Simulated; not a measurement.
Relaxation of KP₂Rh₂

These are results of DFT PBEsol, scalar-relativistic, plane waves, PAW, not measurements. Run with 420 eV cutoff, 10×10×4 k-mesh, Gaussian smearing of 0.10 eV, no spin polarisation.

What was changed: biaxial strain in the a-b plane, c and atoms relaxed: -1.5 %.

Command:

```bash
dft run input.yaml --threads 1 --pin off --max-ram 2560MiB --backend cpu --events-out ev --progress --plain --runs-dir out
```

Input:

```yaml
crystal:
  lattice:
    - [3.8223144137, 0.0, 0.0]
    - [0.0, 3.8223144137, 0.0]
    - [0.0, 0.0, 13.0216830192]
  atoms:
    - { symbol: K, position: [0.0, 0.0, 0.0] }
    - { symbol: K, position: [0.5, 0.5, 0.5] }
    - { symbol: P, position: [0.0, 0.0, 0.348556539] }
    - { symbol: P, position: [0.5, 0.5, 0.151443461] }
    - { symbol: P, position: [0.5, 0.5, 0.848556539] }
    - { symbol: P, position: [0.0, 0.0, 0.651443461] }
    - { symbol: Rh, position: [0.0, 0.5, 0.25] }
    - { symbol: Rh, position: [0.5, 0.0, 0.25] }
    - { symbol: Rh, position: [0.5, 0.0, 0.75] }
    - { symbol: Rh, position: [0.0, 0.5, 0.75] }
basis:
  ecutwfc: 420
kpoints:
  mp_grid: { grid: [10, 10, 4] }
hamiltonian:
  xc: pbesol
scf:
  occupations: { method: gaussian, width: 0.1 }
output:
  forces: true
  stress: true
  eigenvalues: true
relax:
  adjacent_minimum: "off"
  f_tol: 0.008
  max_steps: 40
  cell: { stress_tol: 0.015, fix: [a, b, gamma] }
```

F is the free energy. Steps run on the plane waves of an earlier cell, but the last one, and at times one on the way, on a freshly chosen basis, so a repeated geometry can differ a little in energy. The held parts of the cell keep their stress, so P needn't end at zero.

Steps:

```json
{"step": "1", "F − F(1) (eV)": "0.0000", "largest force component (eV/Å)": "0.260", "V (Å³/atom)": "19.025", "P (GPa)": "3.39"}
{"step": "2", "F − F(1) (eV)": "-0.0076", "largest force component (eV/Å)": "0.030", "V (Å³/atom)": "19.074", "P (GPa)": "2.56"}
{"step": "3", "F − F(1) (eV)": "-0.0077", "largest force component (eV/Å)": "0.001", "V (Å³/atom)": "19.095", "P (GPa)": "2.42"}
{"step": "4", "F − F(1) (eV)": "-0.0079", "largest force component (eV/Å)": "0.001", "V (Å³/atom)": "19.095", "P (GPa)": "2.42"}
```

Relaxed structure:

```
CELL_PARAMETERS angstrom
3.82231 0.00000 0.00000
0.00000 3.82231 0.00000
0.00000 0.00000 13.06995
ATOMIC_POSITIONS crystal
K 0.00000 0.00000 0.00000
K 0.50000 0.50000 0.50000
P 0.00000 0.00000 0.34933
P 0.50000 0.50000 0.15067
P 0.50000 0.50000 0.84933
P 0.00000 0.00000 0.65067
Rh 0.00000 0.50000 0.25000
Rh 0.50000 0.00000 0.25000
Rh 0.50000 0.00000 0.75000
Rh 0.00000 0.50000 0.75000
```

The structure is tetragonal, space group I4/mmm (No. 139). Conventional cell: a = 3.822 Å, b = 3.822 Å, c = 13.070 Å, α = 90.00°, β = 90.00°, γ = 90.00°. K (site symmetry 4/mmm) is surrounded by 8 P at 3.34 Å and 8 Rh at 3.79 Å and 4 K at 3.82 Å. Around P (site symmetry 4mm) lie 4 Rh at 2.31 Å. Rh (site symmetry -4m2) has 4 P at 2.31 Å as nearest neighbours.

The run converged. It took 96 s on 1 thread of Intel(R) Xeon(R) 6975P-C (Granite Rapids), on a shared host, peak memory 0.86 GiB.